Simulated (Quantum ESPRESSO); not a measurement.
## Cs(BH)3 (changed cell): field gradients at the nuclei

```yaml
crystal:
  lattice:
    - [0.00000, 4.81613, 4.96208]
    - [4.81613, 0.00000, 4.96208]
    - [4.81613, 4.81613, 0.00000]
  atoms:
    - { symbol: Cs, position: [0.25000, 0.25000, 0.25000] }
    - { symbol: Cs, position: [0.75000, 0.75000, 0.75000] }
    - { symbol: B, position: [0.87288, 0.12712, 0.87288] }
    - { symbol: B, position: [0.12712, 0.87288, 0.12712] }
    - { symbol: B, position: [0.87288, 0.12712, 0.12712] }
    - { symbol: B, position: [0.12712, 0.87288, 0.87288] }
    - { symbol: B, position: [0.87684, 0.87684, 0.12316] }
    - { symbol: B, position: [0.12316, 0.12316, 0.87684] }
    - { symbol: H, position: [0.75485, 0.75485, 0.24515] }
    - { symbol: H, position: [0.24515, 0.24515, 0.75485] }
    - { symbol: H, position: [0.25271, 0.74729, 0.74729] }
    - { symbol: H, position: [0.74729, 0.25271, 0.25271] }
    - { symbol: H, position: [0.74729, 0.25271, 0.74729] }
    - { symbol: H, position: [0.25271, 0.74729, 0.25271] }
```
The cell was made here from a computed Materials Project entry: strained by +2 % along the cube axis and by -1 % across it, atoms relaxed (PBE without dispersion, pw.x of a modified build of Quantum ESPRESSO, symmetry kept). The parent is Cs(BH)3 in Fm-3m; whether this form has been observed was not checked. Stability against distortions was not tested.

Convention: |Vzz| is the largest principal value, η_Q = (Vxx − Vyy)/Vzz, |C_Q| = |eQVzz/h|. Cores are frozen. Against all-electron runs on small test molecules, this scheme's |Vzz| missed by +19 % on B, −3 to +1 % on H. Cs had no test against all-electron runs. Spin–orbit coupling is left out, a limit on Cs. The structure is static (0 K, no zero-point motion).

Quadrupole moments taken as inputs (sizes, barn, from the tables of PySCF and pymatgen): ¹³³Cs 0.00343, ¹¹B 0.0406, ²H 0.00286.

Question: What do the calculations give at each independent site (field gradients by the PAW reconstruction of the field gradient on a scalar-relativistic PBE ground state (Quantum ESPRESSO, JTH datasets), 30 Ha, k-mesh 4×4×4 through Γ)?

Answer: 
```
site                       site symmetry  Vzz (a.u.)   η_Q    ∣C_Q∣ (MHz)
-------------------------  -------------  ----------  ----  -------------
Cs (atoms 1, 2)                     -4m2      -0.081  0.00  0.065 (¹³³Cs)
B1 (atoms 3, 4, 5, 6)                m2m      -0.079  0.01     0.75 (¹¹B)
B2 (atoms 7, 8)                      4mm      -0.073  0.00     0.70 (¹¹B)
H1 (atoms 9, 10)                     4mm       0.192  0.00      0.13 (²H)
H2 (atoms 11, 12, 13, 14)            m2m       0.193  0.00      0.13 (²H)
```
